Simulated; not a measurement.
TiN (rock salt), relaxed and computed with several functionals (plane waves, PAW).

```tsv
functional	a (Å)	ΔH_f (eV/atom)	B₀ by P(V) fit (GPa)
PBE	4.247	-1.70	277
PBEsol	4.204	-1.92	300
r²SCAN	4.232	-1.93	296
```

All cells were relaxed under the symmetry of their starts (and spin orders); stability against distortions was not tested throughout. Rows with no word on spin ran without spin polarisation.

Potentials: the later of the program's two PAW sets.

The program is a plane-wave DFT code.

Formation energies count from the lowest solids of the elements computed at the same level, not from gases.
